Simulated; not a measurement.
The relaxed structure here is a generated cell of ZnSnN2: the first start was made by placing the elements on the sites of a structure type, and the end was not matched to a known phase here, so it may be hypothetical.

A relaxed structure of ZnSnN2. Space group P4/mbm (No. 127). Computed with PBE (plane waves to 420 eV, PAW, scalar-relativistic).

```cif
data_N4Sn2Zn2
_chemical_formula_sum 'Zn2 Sn2 N4'
_space_group_name_H-M_alt 'P4/mbm'
_space_group_IT_number 127
_space_group_name_Hall '-P 4 2ab'
_cell_length_a 5.88125
_cell_length_b 5.88125
_cell_length_c 3.12670
_cell_angle_alpha 90.000
_cell_angle_beta 90.000
_cell_angle_gamma 90.000
loop_
_atom_site_label
_atom_site_type_symbol
_atom_site_symmetry_multiplicity
_atom_site_Wyckoff_symbol
_atom_site_fract_x
_atom_site_fract_y
_atom_site_fract_z
_atom_site_occupancy
Zn1 Zn 2 c 0.00000 0.50000 0.50000 1
Sn1 Sn 2 a 0.00000 0.00000 0.00000 1
N1 N 4 g 0.16062 0.33938 0.00000 1
```

```yaml
volume_per_atom: 13.52 Å³
band_gap: zero (metallic)
Density of states at the Fermi level: about 0.49 states/eV/atom (0.05 eV Fermi–Dirac broadening, 8×8×15 k-mesh)
shortest_distances: N–Zn 2.06 Å; N–Sn 2.21 Å; N–N 2.67 Å; Zn–Zn 3.13 Å
k-mesh: 8×8×15
```

Band energies at high-symmetry points (eV from the Fermi level; labels of this space group; no spin-orbit coupling), from −5 eV up to 4.9 eV:

```csv
point,energies
Γ,-4.53 -4.42 -2.06 -1.44 -1.17 -1.00 -1.00 -0.89 0.38 0.38 2.57 3.59 3.59 4.51
X,-4.29 -4.29 -2.54 -2.54 -1.87 -1.87 -1.56 -1.56 0.28 0.28 0.67 0.67 3.80 3.80
M,-3.85 -3.85 -3.81 -3.81 -1.41 -1.41 -0.84 -0.84 0.09 0.09 0.51 0.51 3.19 3.19
Z,-4.04 -3.89 -3.88 -3.70 -3.70 -3.69 -3.69 -1.95 -0.82 0.12 0.12 0.54 1.01 3.67 3.73 3.73
R,-3.58 -3.58 -3.56 -3.56 -1.81 -1.81 -0.77 -0.77 -0.51 -0.51 2.90 2.90 3.89 3.89
A,-4.96 -4.96 -4.79 -4.79 -4.47 -4.47 -3.63 -3.63 -3.53 -3.53 -0.32 -0.32 0.29 0.29 3.11 3.11
```

No spin polarisation in the result.

The run could not lose the symmetry of its start: the end is stationary, and may be a saddle point rather than a minimum.

It was reached from a disturbed copy of a P4/mmm (No. 123) cell (AFLOW prototype ABC2_tP4_123_d_a_f (as in CaCuO2)), against which it lies -0.42 eV/atom.
